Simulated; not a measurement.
PRu (CsCl type, Pm-3m) under volume change, plane-wave PAW PBEsol, scaled uniformly.

| V (Å³/atom) | E − E(relaxed) (meV/atom) | P (GPa) |
|---|---|---|
| 11.274 | 100.4 | 31.59 |
| 11.646 | 41.9 | 19.19 |
| 12.018 | 9.8 | 8.76 |
| 12.390 | 0.0 | 0.00 |
| 12.761 | 8.7 | -7.22 |
| 13.133 | 32.6 | -13.29 |
| 13.505 | 69.6 | -18.39 |

### Question
What does a third-order Birch–Murnaghan fit give for V₀, B₀ and B′?

### Answer
V₀ = 12.39 Å³/atom, B₀ = 265 GPa, B′ = 5.0.

A made-up cell: these elements were put on the sites of a structure type; neither database checked (COD, Materials Project) lists it. Whether it is the stable phase at ambient conditions was not checked. Symmetry was held in the PBEsol relaxation; its stability against distortions is not shown here. No spin polarisation was allowed.

Potentials: the earlier of the program's two PAW sets. The files were generated under PBE; for other functionals the program regenerates the frozen cores, and for LDA and PBEsol the local potential too.
